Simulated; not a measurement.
BP:
```xyz
4
Lattice="3.0406 0.0000 0.0000 -1.5203 2.6333 0.0000 0.0000 0.0000 5.0482" Properties=species:S:1:pos:R:3 pbc="T T T"
B      0.0000     0.0000     0.0000
B      0.0000     0.0000     2.5241
P      0.0000     1.7555     1.2620
P      1.5203     0.8778     3.7861
```

Relaxed with PBEsol. Special points in fractions of this cell's reciprocal vectors: Γ (0.000, 0.000, 0.000); M (0.500, 0.000, 0.000); K (0.333, 0.333, 0.000); A (0.000, 0.000, 0.500); L (0.500, 0.000, 0.500); H (0.333, 0.333, 0.500).

Task: List the band energies nearest the Fermi level at these points for plane-wave PAW PBEsol.

Result: In eV from the Fermi level; about four levels below and three above (degenerate sets whole), none deeper than 8.9 eV; points with the same levels are listed once. The Fermi level is that of a 15×15×8 k-mesh (11.94 eV); a 23×23×12 mesh puts it at 11.84 eV, so the pair at -0.05 eV at H may lie on either side of it.

| k | below | above |
|---|---|---|
| Γ | -1.16 -1.16 | 0.13 1.15 1.15 |
| M | -7.43 -6.89 -5.98 -4.35 | 0.55 0.84 0.97 |
| K | -5.34 -5.34 -4.71 -4.71 -4.36 | 4.53 7.68 7.68 |
| A | -0.15 -0.15 -0.15 -0.15 | 3.66 3.66 3.66 3.66 |
| L | -2.24 -2.24 -0.49 -0.49 | 2.68 2.68 6.64 6.64 |
| H | -8.00 -8.00 -0.05 -0.05 | 0.23 0.23 2.32 2.32 |

Space group P6_3/mmc (NiAs type). The cell is a constructed one: a structure type filled with these elements; neither database checked (COD, Materials Project) lists it. It is not the phase usual at ambient conditions (space group No. 216). Symmetry was held in the PBEsol relaxation. At this level the phase is dynamically unstable (imaginary phonons).

Potentials: the earlier of the program's two PAW sets. The files were generated under PBE; for other functionals the program regenerates the frozen cores, and for LDA and PBEsol the local potential too.
